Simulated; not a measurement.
**RbH (Fm-3m), stationary points along a deformation path**

Method: DFT r2SCAN, scalar-relativistic, plane waves, PAW. Settings: plane waves to 500 eV, k-mesh 8×8×8 (Γ-centred), Gaussian smearing 0.05 eV. No spin polarisation. Energies are free energies at this smearing, counted from the undisturbed cell; pressure is positive in compression.

The starting cell (as given, not relaxed at this level; it stands at -0.2 GPa):

```
Rb H
1.0
     0.00000    3.01850    3.01850
     3.01850    0.00000    3.01850
     3.01850    3.01850    0.00000
Rb H
1 1
Direct
  0.00000 0.00000 0.00000
  0.50000 0.50000 0.50000
```

At fixed volume and fractional coordinates, lengths along (0.577, 0.577, 0.577) are scaled against those across it; ρ is that ratio over its starting value. V = 27.503 Å³/atom. Δσ is the stress along the axis less the mean stress across it (compression positive).

```
    ρ  ΔE (meV/atom)  Δσ (GPa) space group
0.500           69.9      0.00        Pm-3m
0.600           66.7      0.51         R-3m
0.710           47.9      1.39         R-3m
0.850           16.2      1.46         R-3m
0.930            3.8      0.86         R-3m
1.000            0.0      0.00        Fm-3m
1.080            5.5     -1.32         R-3m
1.200           35.9     -3.88         R-3m
1.410          157.4     -9.66         R-3m
1.700          459.4    -18.96         R-3m
2.000          896.3    -27.82         R-3m
```

Problem. How does the stress give the slope of the energy, and where is the energy stationary?

Solution. Along the path d ln(length) is 2/3 d ln ρ on the axis and −1/3 d ln ρ across it, so dE/d ln ρ = −(2/3) V Δσ: the energy falls with ρ where Δσ is positive. Δσ vanishes or changes sign at ρ = 0.500 (Pm-3m, an end of the scan), at 69.9 meV/atom; at ρ = 1.000 (Fm-3m), a minimum at 0.0 meV/atom. Pairs of stationary points between two samples would go unseen, and could change a minimum read from distant neighbours into a maximum. At ρ = 0.500, 1.000 the cell is cubic, where symmetry alone makes the stress isotropic and the slope zero.

Problem. Which shear constant sets the curvature at ρ = 1?

Solution. For a cubic crystal E/V = (2/3) C (ln ρ)² with C = C44, so Δσ = −2C ln ρ. The parabola of Δσ against ln ρ through ρ = 0.930, 1 and 1.080 gives C ≈ 7.2 GPa with the ions clamped, rough because the steps are large.

The gap closes along the scan, which can put kinks into the curve.

Cost: 11 of the runs behind this (r2SCAN single point; inputs of 2 atoms) took 2.7 to 5.3 s of wall time each (median 4.8 s), on one thread (processor not recorded). The program was a development build.
